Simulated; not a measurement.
# Ca₃PbO under compression: one row to predict

The cell was reached from a generator's guess, though it ends in a space group that the part of the Crystallography Open Database at hand lists for this formula.

Theory: DFT PBE, scalar-relativistic, plane waves, PAW. Settings of the last relaxation (5-atom cell): 420 eV, 6×6×6 k points, Gaussian smearing of 0.10 eV, no spin polarisation.

```xyz
5
Lattice="4.8722 0.0000 0.0000 0.0000 4.8722 0.0000 0.0000 0.0000 4.8722" Properties=species:S:1:pos:R:3 pbc="T T T"
Ca    0.0000    2.4361    2.4361
Ca    2.4361    2.4361    0.0000
Ca    2.4361    0.0000    2.4361
Pb    0.0000    0.0000    0.0000
O     2.4361    2.4361    2.4361
```

The cell was set to several volumes, with shape and atoms relaxed at each where symmetry leaves them free. Pressure is positive in compression, and energies count from the lowest row. 

```csv
row,V (Å³/atom),P (GPa),ΔE (meV/atom)
1,20.356,8.73,67.7
2,21.050,6.00,36.0
3,21.744,?,?
4,22.438,1.70,3.6
5,23.132,0.02,0.0
6,23.826,-1.41,3.1
7,24.520,-2.64,11.9
8,25.445,-3.99,31.2
```

Task: Find B = −V·ΔP/ΔV from rows 4 and 6 and from rows 1 and 2, and from the two its slope B′ and its value B0 at zero pressure.

Result: Rows 4 and 6 give −(22.438 + 23.826)/2 × (-1.41 − (1.70))/(23.826 − 22.438) = 51.8 GPa at a mean pressure of 0.15 GPa. Rows 1 and 2 give −(20.356 + 21.050)/2 × (6.00 − (8.73))/(21.050 − 20.356) = 81.4 GPa at a mean pressure of 7.37 GPa. So B′ = (81.4 − 51.8)/(7.37 − (0.15)) = 4.10 and B0 = 51.8 − 4.10 × (0.15) = 51.2 GPa. A third-order Birch–Murnaghan fit to all the energies gives B0 = 51.6 GPa and B′ = 4.3.

Task: Estimate the pressure and energy of row 3.

Result: From row 5, V0 = 23.132 × (1 + (0.02)/51.2) = 23.141 Å³/atom. Murnaghan's form P = (B0/B′)·[(V0/V)^B′ − 1] gives (51.2/4.10) × [(23.141/21.744)^4.10 − 1] = 3.63 GPa; the computed pressure is 3.68 GPa, so the estimate is off by -0.05 GPa. The work of compression from row 4, with the mean of the two pressures, gives ΔE = 3.6 + (3.63 + 1.70)/2 × (22.438 − 21.744)/160.2 × 1000 = 15.1 meV/atom (1 eV/Å³ = 160.2 GPa); the computed value is 15.2 meV/atom.

Spin–orbit coupling, which can matter for Pb, is left out. The zero gap may come from the functional, which often closes small gaps, or the cell may be a true semimetal. All volumes keep the k mesh of the relaxed cell. A later test with randomly moved atoms came back to the same energy, though modes that don't fit the test's cell weren't probed.

Wall times with 5 atoms in the input, where recorded: PBE single point (7 runs), 7.2 to 11 s each; PBE cell relaxation (2 runs), 19 to 21 s each. They ran on one thread of Arm Neoverse N1. Launch command: `dft run input.yaml --threads 1 --pin off --max-ram 2560MiB --backend cpu --events-out ev --progress --plain --runs-dir out`. This isn't a like-for-like benchmark. The hosts were shared with other jobs. The program was a development build.
